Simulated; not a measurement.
Input, command and steps of a relaxation.

```yaml
crystal:
  lattice:
    - [2.0586661408, 5.9156693508, -4.1205921607]
    - [2.0586661408, 5.9156693508, 4.1205921607]
    - [8.2346645631, 0.0, 0.0]
  atoms:
    - { symbol: Sb, position: [0.2464396006, -0.5035603994, 0.5642801997] }
    - { symbol: Sn, position: [0.7535603994, 0.5035603994, 0.4357198003] }
    - { symbol: Sn, position: [0.2535603994, 0.0035603994, 0.9357198003] }
    - { symbol: Sn, position: [0.7535603994, 0.5035603994, 0.9357198003] }
    - { symbol: Sn, position: [0.2464396006, 0.4964396006, 0.0642801997] }
    - { symbol: Sn, position: [0.7464396006, 0.9964396006, 0.0642801997], spin: 0.15 }
    - { symbol: Sn, position: [0.7464396006, 0.9964396006, 0.5642801997] }
    - { symbol: S, position: [0.4733043588, 0.2233043588, 0.3258478206] }
    - { symbol: S, position: [0.9733043588, 0.7233043588, 0.3258478206], spin: 0.13 }
    - { symbol: S, position: [0.4733043588, 0.2233043588, 0.8258478206], spin: 0.11 }
    - { symbol: S, position: [0.9733043588, 0.7233043588, 0.8258478206] }
    - { symbol: S, position: [0.0266956412, 0.2766956412, 0.1741521794] }
    - { symbol: S, position: [0.5266956412, 0.7766956412, 0.1741521794] }
    - { symbol: S, position: [0.0266956412, 0.2766956412, 0.6741521794] }
    - { symbol: S, position: [0.5266956412, 0.7766956412, 0.6741521794] }
basis:
  ecutwfc: 420
  xc_grid: 2
kpoints:
  mp_grid: { grid: [3, 3, 2], shift: [0.0, 0.0, 0.5] }
hamiltonian:
  xc: pbe
scf:
  occupations: { method: gaussian, width: 0.02 }
output:
  forces: true
  stress: false
  eigenvalues: true
  populations: true
  write_density: true
  write_potential: true
  elf: true
  volumetric_format: npy
magnetization:
  spin_polarized: true
relax:
  adjacent_minimum: "off"
  f_tol: 0.02
  max_steps: 60
```

```bash
dft run input.yaml --threads 4 --pin off --max-ram 10240MiB --backend cpu --events-out ev --progress --plain --runs-dir out
```

The calculation used DFT PBE, scalar-relativistic, plane waves, PAW.

The cell holds a point defect: Sb after trading places with the vacancy, neutral.

Of 14 frames 9 are shown, positions in Å and forces in eV/Å; the SCF threshold varies from step to step.

```xyz
15
Lattice="2.0587 5.9157 -4.1206 2.0587 5.9157 4.1206 8.2347 0.0000 0.0000" Properties=species:S:1:pos:R:3:forces:R:3 pbc="T T T" step=1 free_energy_over_end_meV_per_atom=43.43
Sb    4.1173   -1.5210   -3.0904   -0.3669   -1.2486   -0.3591
Sn    6.1760    7.4367   -1.0301   -0.1678   -0.0960    0.0044
Sn    8.2347    1.5210   -1.0301    0.0904   -0.0581   -0.0912
Sn   10.2933    7.4367   -1.0301    0.2170    0.0754    0.1023
Sn    2.0587    4.3946    1.0301    0.2657   -0.3586   -0.2618
Sn    4.1173   10.3103    1.0301    0.2807   -0.4058    0.2324
Sn    8.2347   10.3103    1.0301   -0.2929   -0.2188    0.2377
S     4.1173    4.1209   -1.0301    0.2976    0.2346    0.3471
S     6.1760   10.0366   -1.0301    0.2689    0.2312   -0.2448
S     8.2347    4.1209   -1.0301   -0.2531    0.2506    0.2848
S    10.2933   10.0366   -1.0301   -0.2343    0.2593   -0.2017
S     2.0587    1.7948    1.0301   -0.2609    0.1574    0.3043
S     4.1173    7.7104    1.0301   -0.2968    0.2162   -0.2838
S     6.1760    1.7948    1.0301    0.1850    0.9457    0.1527
S     8.2347    7.7104    1.0301    0.2673    0.0156   -0.2234
15
Lattice="2.0587 5.9157 -4.1206 2.0587 5.9157 4.1206 8.2347 0.0000 0.0000" Properties=species:S:1:pos:R:3:forces:R:3 pbc="T T T" step=2 free_energy_over_end_meV_per_atom=19.62
Sb    4.0522   -1.6937   -3.1525    0.0643    0.4210    0.0621
Sn    6.1408    7.4531   -1.0391    0.0178   -0.0849    0.0213
Sn    8.2527    1.5574   -1.0465   -0.1321   -0.0864   -0.0937
Sn   10.3384    7.5173   -1.0128   -0.0947    0.2974    0.0923
Sn    2.1112    4.3281    0.9855   -0.0970    0.0748    0.0450
Sn    4.1886   10.2321    1.0883   -0.0673    0.0245   -0.0399
Sn    8.1715   10.2538    1.0826    0.1295   -0.1328   -0.1087
S     4.1708    4.1673   -0.9616   -0.0716    0.0066   -0.0323
S     6.2520   10.0842   -1.1043   -0.2008    0.0134    0.1349
S     8.1628    4.1871   -0.9496    0.1666   -0.0207   -0.1626
S    10.2277   10.1402   -1.0847    0.1515   -0.0512    0.1172
S     1.9750    1.7792    1.1178    0.0920   -0.0477    0.0681
S     4.0386    7.6975    0.9501    0.0413    0.0606   -0.0445
S     6.2426    1.8342    1.0859   -0.0500   -0.5481   -0.0274
S     8.3151    7.6762    0.9505    0.0502    0.0741   -0.0319
15
Lattice="2.0587 5.9157 -4.1206 2.0587 5.9157 4.1206 8.2347 0.0000 0.0000" Properties=species:S:1:pos:R:3:forces:R:3 pbc="T T T" step=4 free_energy_over_end_meV_per_atom=12.47
Sb    3.9987   -1.7064   -3.2202   -0.1671   -0.1465    0.0212
Sn    6.0523    7.3227   -1.0116   -0.0107    0.2660   -0.2112
Sn    8.2290    1.4856   -1.1284   -0.1631   -0.0361    0.0704
Sn   10.3461    7.7059   -0.9856   -0.1250    0.0977   -0.1286
Sn    2.0873    4.3702    0.9999    0.0182    0.0088    0.0294
Sn    4.2060   10.2650    1.1134   -0.1165    0.1036   -0.1877
Sn    8.2183   10.2507    1.0355    0.0196    0.0541   -0.1446
S     4.1605    4.1891   -0.9461    0.1679    0.0296    0.1893
S     6.2160   10.0131   -1.0551    0.0860   -0.1662   -0.0281
S     8.2234    4.1266   -1.0049   -0.0136   -0.0253    0.0710
S    10.2809   10.2552   -1.0065    0.0305   -0.0949    0.0930
S     1.9381    1.7860    1.2149    0.1338   -0.0393    0.0560
S     4.0190    7.7138    0.9244    0.0592   -0.0843   -0.0106
S     6.2482    1.7756    1.0704    0.0842    0.0172    0.1078
S     8.4164    7.6610    0.9094   -0.0037    0.0158    0.0727
15
Lattice="2.0587 5.9157 -4.1206 2.0587 5.9157 4.1206 8.2347 0.0000 0.0000" Properties=species:S:1:pos:R:3:forces:R:3 pbc="T T T" step=5 free_energy_over_end_meV_per_atom=10.10
Sb    3.9627   -1.7030   -3.2332   -0.0886   -0.1119   -0.0363
Sn    6.0183    7.3189   -1.0446    0.0148    0.1319   -0.1012
Sn    8.1916    1.4647   -1.1364   -0.1165    0.0837   -0.0024
Sn   10.3410    7.7385   -0.9959   -0.1355   -0.2231   -0.0691
Sn    2.0972    4.3833    1.0177   -0.0067   -0.0403   -0.0875
Sn    4.1959   10.2664    1.0863   -0.2014   -0.0471   -0.1514
Sn    8.2373   10.2783    1.0028    0.0446   -0.0501   -0.0545
S     4.1766    4.2009   -0.9135    0.1053   -0.0095    0.1542
S     6.2343    9.9888   -1.0535    0.0433   -0.0652   -0.0056
S     8.2262    4.1090   -0.9937    0.0377   -0.0554    0.0484
S    10.2868   10.2423   -0.9766    0.1122    0.2301    0.1189
S     1.9399    1.7832    1.2584    0.1460    0.0366   -0.1284
S     4.0001    7.6917    0.8902    0.1214    0.0474    0.1326
S     6.2728    1.7774    1.1044    0.0421    0.0162    0.0043
S     8.4593    7.6736    0.8972   -0.1184    0.0566    0.1782
15
Lattice="2.0587 5.9157 -4.1206 2.0587 5.9157 4.1206 8.2347 0.0000 0.0000" Properties=species:S:1:pos:R:3:forces:R:3 pbc="T T T" step=7 free_energy_over_end_meV_per_atom=4.20
Sb    3.8822   -1.6810   -3.1664    0.0708    0.0664    0.2648
Sn    5.9849    7.3475   -1.1266    0.0110    0.0090    0.0304
Sn    8.1368    1.4914   -1.1451    0.0458   -0.1142    0.0975
Sn   10.3307    7.6819   -0.9608   -0.0544   -0.0356   -0.1016
Sn    2.1153    4.3931    0.8849   -0.0694    0.0432    0.0508
Sn    3.9754   10.2060    0.9659    0.2180    0.3195    0.3335
Sn    8.2277   10.2976    0.9898   -0.0389   -0.0299   -0.0343
S     4.2410    4.1368   -0.7960   -0.1149   -0.0447   -0.2282
S     6.2953    9.9991   -1.1189    0.1327    0.0217    0.0423
S     8.3462    4.1014   -1.0353   -0.0784    0.0640   -0.0934
S    10.3571   10.2520   -0.8610   -0.2295   -0.0862   -0.1471
S     1.9367    1.8167    1.2184    0.0744   -0.0276    0.1020
S     4.0511    7.6565    0.9161    0.0745   -0.1394   -0.1237
S     6.3530    1.8025    1.1515   -0.0018   -0.1038   -0.0766
S     8.4065    7.7125    0.9929   -0.0399    0.0576   -0.1164
15
Lattice="2.0587 5.9157 -4.1206 2.0587 5.9157 4.1206 8.2347 0.0000 0.0000" Properties=species:S:1:pos:R:3:forces:R:3 pbc="T T T" step=8 free_energy_over_end_meV_per_atom=1.38
Sb    3.8749   -1.6901   -3.1185   -0.1172    0.0271   -0.0530
Sn    6.0012    7.3630   -1.0831   -0.0351   -0.0639    0.0187
Sn    8.1253    1.4291   -1.1080    0.0325    0.0747   -0.0456
Sn   10.3422    7.6707   -0.9895    0.0740    0.0548    0.0403
Sn    2.0798    4.4073    0.8763    0.0274   -0.0547    0.0270
Sn    3.9602   10.3089    1.0727   -0.0167   -0.1705   -0.0386
Sn    8.2308   10.2569    1.0138   -0.0367    0.0870   -0.0400
S     4.2289    4.1464   -0.8385   -0.0548    0.0006    0.1626
S     6.3509   10.0169   -1.1146   -0.0467    0.0125   -0.0679
S     8.3117    4.0723   -1.0754    0.1347   -0.0075    0.0605
S    10.3103   10.2329   -0.8723    0.0202    0.0002   -0.0331
S     1.9638    1.8292    1.2331   -0.0274    0.0157   -0.0763
S     4.1040    7.7129    0.8592   -0.0891    0.0791    0.0694
S     6.3539    1.7789    1.1029    0.0620   -0.0082   -0.0707
S     8.4022    7.6788    0.9515    0.0731   -0.0470    0.0466
15
Lattice="2.0587 5.9157 -4.1206 2.0587 5.9157 4.1206 8.2347 0.0000 0.0000" Properties=species:S:1:pos:R:3:forces:R:3 pbc="T T T" step=10 free_energy_over_end_meV_per_atom=0.15
Sb    3.8463   -1.7040   -3.1261   -0.0052   -0.0239   -0.0446
Sn    5.9882    7.3404   -1.0721    0.0061   -0.0445   -0.0250
Sn    8.1708    1.4587   -1.1282   -0.0210    0.0230    0.0202
Sn   10.3381    7.6833   -0.9837   -0.0048    0.0159   -0.0361
Sn    2.0779    4.4098    0.9012   -0.0157   -0.0077   -0.0315
Sn    3.9650   10.2950    1.0483   -0.0068   -0.0131    0.0304
Sn    8.2177   10.2800    0.9805    0.0194    0.0069    0.0019
S     4.1865    4.1078   -0.8040    0.0105    0.0238    0.0041
S     6.3407    9.9988   -1.1197    0.0085    0.0114    0.0192
S     8.3601    4.0949   -1.0663    0.0155   -0.0002    0.0030
S    10.3025   10.2454   -0.8858   -0.0208   -0.0252    0.0450
S     1.9631    1.8269    1.2397    0.0015   -0.0099   -0.0005
S     4.0929    7.7095    0.8703   -0.0239    0.0129    0.0124
S     6.3708    1.7696    1.0855    0.0158    0.0244    0.0010
S     8.4196    7.6979    0.9699    0.0208    0.0062    0.0004
15
Lattice="2.0587 5.9157 -4.1206 2.0587 5.9157 4.1206 8.2347 0.0000 0.0000" Properties=species:S:1:pos:R:3:forces:R:3 pbc="T T T" step=11 free_energy_over_end_meV_per_atom=0.07
Sb    3.8446   -1.6901   -3.1213   -0.0196    0.0050   -0.0007
Sn    5.9848    7.3257   -1.0837   -0.0020   -0.0182    0.0057
Sn    8.1619    1.4657   -1.1143    0.0025   -0.0267   -0.0151
Sn   10.3382    7.6753   -1.0030    0.0105    0.0140    0.0228
Sn    2.0633    4.4181    0.9023    0.0206    0.0093    0.0021
Sn    3.9746   10.2687    1.0586    0.0018    0.0044    0.0016
Sn    8.2240   10.2687    0.9713   -0.0004   -0.0021   -0.0016
S     4.1831    4.1644   -0.7969   -0.0042   -0.0089   -0.0166
S     6.3457    9.9911   -1.1098    0.0097    0.0117   -0.0018
S     8.3676    4.0987   -1.0586   -0.0074    0.0049   -0.0138
S    10.2998   10.2348   -0.8719    0.0053   -0.0005    0.0095
S     1.9687    1.8327    1.2335    0.0037   -0.0192   -0.0093
S     4.0866    7.6885    0.8654   -0.0078    0.0194   -0.0039
S     6.3630    1.7848    1.0743    0.0044   -0.0066    0.0041
S     8.4341    7.6867    0.9635   -0.0170    0.0134    0.0168
15
Lattice="2.0587 5.9157 -4.1206 2.0587 5.9157 4.1206 8.2347 0.0000 0.0000" Properties=species:S:1:pos:R:3:forces:R:3 pbc="T T T" step=14 free_energy_over_end_meV_per_atom=0.00
Sb    3.8392   -1.6985   -3.1268   -0.0019   -0.0003   -0.0028
Sn    5.9849    7.3227   -1.0799   -0.0038   -0.0021    0.0015
Sn    8.1582    1.4585   -1.1226    0.0047    0.0005   -0.0001
Sn   10.3394    7.6843   -0.9924    0.0054    0.0011    0.0028
Sn    2.0706    4.4103    0.8981    0.0018    0.0007   -0.0035
Sn    3.9748   10.2808    1.0621    0.0042   -0.0022   -0.0004
Sn    8.2276   10.2812    0.9690   -0.0037   -0.0027    0.0000
S     4.1789    4.1445   -0.8047    0.0058    0.0004    0.0050
S     6.3473    9.9910   -1.1132    0.0049    0.0005   -0.0031
S     8.3687    4.0955   -1.0634   -0.0066   -0.0027    0.0083
S    10.3018   10.2430   -0.8695   -0.0066   -0.0037   -0.0054
S     1.9670    1.8244    1.2367   -0.0002    0.0011   -0.0002
S     4.0878    7.6993    0.8674   -0.0025    0.0023   -0.0019
S     6.3679    1.7779    1.0786   -0.0007    0.0055    0.0009
S     8.4256    7.6992    0.9700   -0.0009    0.0017   -0.0008
```

It took 4 min on 4 threads of Oxide Virtual Turin-like Processor (Zen 5), with other jobs on the host, peak memory 1.4 GiB.

Spin-orbit coupling is left out, which matters for the bands of heavy elements.